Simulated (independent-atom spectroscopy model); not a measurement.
## Bi₂Pd₃Se₂: microprobe k-ratios

Material: Bi₂Pd₃Se₂, density 9.519 g/cm³ (from a DFT-relaxed cell). k-ratios are calculated against notional pure-element standards by Monte Carlo with 8000 tracks; absorption is included, secondary fluorescence is not, and H to Be give no line.

Beam 15 keV at normal incidence, take-off angle 52.5°.

```
 line  mass share (%)  k-ratio  k / mass fraction  escaping fraction  mean depth (nm)
Bi Mα            46.7    0.419               0.90               0.81              180
Pd Lα            35.7    0.313               0.88               0.74              180
Se Lα            17.6    0.140               0.79               0.58              190
```

Run: 0.66 s of CPU time on 1 thread of Intel(R) Xeon(R) Processor @ 2.60GHz (shared host), peak memory 0.87 GiB. The time includes the standards where they had not yet been cached.
